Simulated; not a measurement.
Here is the system:

VBrO:
```cif
data_Br2O2V2
_chemical_formula_sum 'V2 Br2 O2'
_space_group_name_H-M_alt 'P 1'
_space_group_IT_number 1
_cell_length_a 3.42715
_cell_length_b 3.76244
_cell_length_c 8.70335
_cell_angle_alpha 90.000
_cell_angle_beta 90.000
_cell_angle_gamma 90.000
loop_
_space_group_symop_operation_xyz
  'x, y, z'
loop_
_atom_site_label
_atom_site_type_symbol
_atom_site_fract_x
_atom_site_fract_y
_atom_site_fract_z
_atom_site_occupancy
V1 V 0.50000 0.50000 0.39684 1
V2 V 0.00000 0.00000 0.60316 1
Br1 Br 0.00000 0.50000 0.18411 1
Br2 Br 0.50000 0.00000 0.81589 1
O1 O 0.50000 0.00000 0.46252 1
O2 O 0.00000 0.50000 0.53748 1
```
The run is spin-polarised.

This is the r²SCAN-relaxed structure.

Q: All from the unnamed program at the r²SCAN level (PAW), unless another level is named. Give the magnetic order.

A: ferromagnetic.

Space group Pmmn. The workflow started from a Materials Project entry (that database holds measured and hypothetical structures alike); the Crystallography Open Database files this formula in space group No. 59, but the cells were not matched. Its standing as an ambient phase is unchecked. The r²SCAN relaxation kept the symmetry of its start; its stability against distortions is not shown here. The final state is ferromagnetic, chosen from 2 collinear starts compared on coarse meshes (ties went to the first, and starts can fall back to one state), not a proven ground state: the starts had the two V moments of this cell parallel or antiparallel, and orders that need a larger cell were not tried. Other orbital occupations within this spin state were not tried. No Hubbard U is applied. A crystal of weakly bound layers computed without a dispersion correction: the cell and the soft elastic constants depend strongly on that.

Potentials: the later of the program's two PAW sets.
